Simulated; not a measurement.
MgSe (rock salt)

```xyz
4
Lattice="0.0000 5.5084 5.5084 2.7542 2.7542 5.5084 2.7542 2.7542 0.0000" Properties=species:S:1:pos:R:3 pbc="T T T"
Se     0.0000     0.0000     0.0000
Se     2.7542     5.5084     2.7542
Mg     2.7542     2.7542     2.7542
Mg     2.7542     5.5084     5.5084
```

A phonon eigenvector at X = (0.5, 0.5, 0.0) is frozen into this cell: atom i moves by Q times the vector below, so Q is the largest atomic displacement, in Å. The cell is held. (q is in reciprocal vectors of the primitive cell; the cell shown is doubled to hold the pattern.)

```csv
atom,x,y,z
Se1,0.000,0.000,0.433
Se2,0.000,0.000,-0.433
Mg3,0.000,0.000,-1.000
Mg4,0.000,0.000,1.000
```

Method: PBE (plane waves to 420 eV, PAW, scalar-relativistic). k mesh 10×10×10 (Γ-centred), Fermi-Dirac smearing 0.05 eV. The energy includes the smearing's −TS. MgSe was relaxed with its symmetry unable to fall. ΔE is measured from the undisplaced structure.

Q: What ΔE (meV/cell) does the calculation give at Q (Å) = -0.120, -0.030, 0.060, 0.120, 0.150?

A: 
| Q (Å) | ΔE (meV/cell) |
|---|---|
| -0.120 | 93.4 |
| -0.030 | 5.5 |
| 0.060 | 22.3 |
| 0.120 | 93.4 |
| 0.150 | 150.6 |

(A displaced cell: forces are minus the slopes of the energy, force constants its curvatures, and phonons follow from these.)
